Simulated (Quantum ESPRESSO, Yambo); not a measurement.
## MoS₂ monolayer: DFT and GW levels

```xyz
3
Lattice="3.1543 0.0000 0.0000 -1.5771 2.7317 0.0000 0.0000 0.0000 16.1000" Properties=species:S:1:pos:R:3 pbc="T T T"
S      1.5771     0.9106    -1.5676
S      1.5771     0.9106     1.5676
Mo     0.0000     0.0000     0.0000
```

The layer was cut from Materials Project entry mp-1018809 and relaxed with PBE+D3(BJ) in a cell 16.1 Å high, with the Coulomb interaction truncated along z.

Starting point: norm-conserving PBE (Quantum ESPRESSO, 80 Ry, without SOC). G0W0 in Yambo: 6×6×1 Γ-centred k mesh, bands 2 to 94 and a 6 Ry block in the screening, 94 bands in G with the Bruneval-Gonze terminator, plasmon pole fitted at 27.2 eV, slab-truncated Coulomb interaction, stochastic integration of W near q = 0.

The PBE gap along the band path comes out as 1.78 eV. The PBE gap between the mesh's edge points (K → K) is 1.78 eV and the G0W0 gap between the same points is 2.58 eV.

| k point | band | E PBE (eV) | E QP (eV) | shift (eV) | Z |
|---|---|---|---|---|---|
| Γ | VB | -0.08 | -0.22 | -0.14 | 0.74 |
| Γ | CB | 2.84 | 3.53 | 0.69 | 0.74 |
| M | VB | -0.64 | -0.91 | -0.26 | 0.74 |
| M | CB | 2.35 | 3.25 | 0.90 | 0.73 |
| K | VB | 0.00 | -0.01 | -0.01 | 0.74 |
| K | CB | 1.78 | 2.57 | 0.79 | 0.74 |

Energies count from the PBE valence-band maximum.

Convergence of the G0W0 settings was not tested.

Spin-orbit splittings are left out.
